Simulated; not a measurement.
In the unnamed program at the PBE level (PAW), LaSi2Ni2 in the tetragonal phase (I4/mmm; Ni on 4d, La on 2a, Si on 4e) relaxes to a = 4.120 Å, c = 9.690 Å. Against the elements it lies at -0.78 eV/atom, with no fitted shifts.

Electronic character: metallic (no gap). The magnetic state found is non-magnetic (starting moments vanished).

The bulk modulus is 1170 kbar.

The workflow started from an entry of the Crystallography Open Database (COD). Whether it is the stable phase at ambient conditions was not checked. The cell was relaxed with PBE under the symmetry of its start; its stability against distortions is not shown here. The workflow began spin-polarised and lost its moments. The references are the lowest solids computed at this level, not always the standard phases. Scalar-relativistic: spin–orbit coupling is off unless named, which matters more the heavier the elements.

Potentials: the later of the program's two PAW sets.
